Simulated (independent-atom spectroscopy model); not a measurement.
**X-ray reflectivity of SiC / MoSe₂ / La₂O₃ / ZnO / Si**

Calculated: specular X-ray reflectivity by Parratt recursion with Névot-Croce roughness and Henke factors; no beam divergence or background; θ is the grazing angle of incidence, not 2θ. Photon energy 6930.3 eV; layers from the top.

| layer | density (g/cm³) | thickness (nm) | roughness of its top (nm) |
| --- | --- | --- | --- |
| SiC | 3.03 | 38.1 | 0.59 |
| MoSe₂ | 6.33 | 10.3 | 0.84 |
| La₂O₃ | 5.84 | 21.6 | 0.4 |
| ZnO | 5.21 | 30.5 | 0.91 |
| Si | 2.33 | substrate | 0.86 |

(θ (°), log₁₀ R): (0.060, 0.00), (0.070, 0.00), (0.080, -0.01), (0.090, -0.01), (0.100, -0.01), (0.110, -0.01), (0.120, -0.01), (0.130, -0.01), (0.140, -0.01), (0.150, -0.01), (0.160, -0.01), (0.170, -0.01), (0.180, -0.01), (0.190, -0.02), (0.200, -0.02), (0.210, -0.02), (0.220, -0.02), (0.230, -0.02), (0.240, -0.03), (0.250, -0.03), (0.260, -0.04), (0.270, -0.04), (0.280, -0.05), (0.290, -0.08), (0.300, -0.14), (0.310, -0.48), (0.320, -0.77), (0.330, -0.23), (0.340, -0.19), (0.350, -0.26), (0.360, -0.47), (0.370, -0.79), (0.380, -0.66), (0.390, -0.51), (0.400, -0.50), (0.410, -0.55), (0.420, -0.68), (0.430, -0.99), (0.440, -1.50), (0.450, -1.91)

The reflectivity stays below one half from 0.36° on. Away from its ends the grid shows 2 minima deeper than 0.02 in log₁₀ R, and log₁₀ R is -1.9 at 0.45°.
